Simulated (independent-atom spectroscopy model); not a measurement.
Calculated: angle-resolved photoelectron peak ratio of a uniform film on a substrate, with effective attenuation lengths from TPP-2M inelastic mean free paths (nominal band gaps) corrected for elastic scattering by the single-scattering albedo, Dirac-Hartree-Slater cross sections, magic-angle geometry in the dipole approximation. Angles are from the surface normal. Film ZnSe (4.89 g/cm³) on Si (2.33 g/cm³), photon energy 1486.7 eV, peaks Zn 2p3/2 (film) and Si 2s (substrate).

Attenuation lengths: 0.905 nm for the film peak in the film, 2.13 nm for the substrate peak in the film and 2.75 nm in the substrate.

Q: The model is R = R∞·[1 − exp(−d/(L_f cos θ))]/exp(−d/(L_s cos θ)), with L_f and L_s the lengths of the film and substrate peaks in the film, and R∞ = 2.663 the ratio of the two bulk signals. How thick is the film?

| emission angle (°) | film/substrate ratio |
| --- | --- |
| 0 | 4.36 |
| 10 | 4.44 |
| 20 | 4.68 |
| 30 | 5.13 |
| 40 | 5.92 |
| 45 | 6.53 |
| 50 | 7.38 |
| 55 | 8.61 |

A: d = 1.5 nm. At normal emission 1 − exp(−d/L_f) = 0.809 and exp(−d/L_s) = 0.494, which gives R ≈ 4.36.
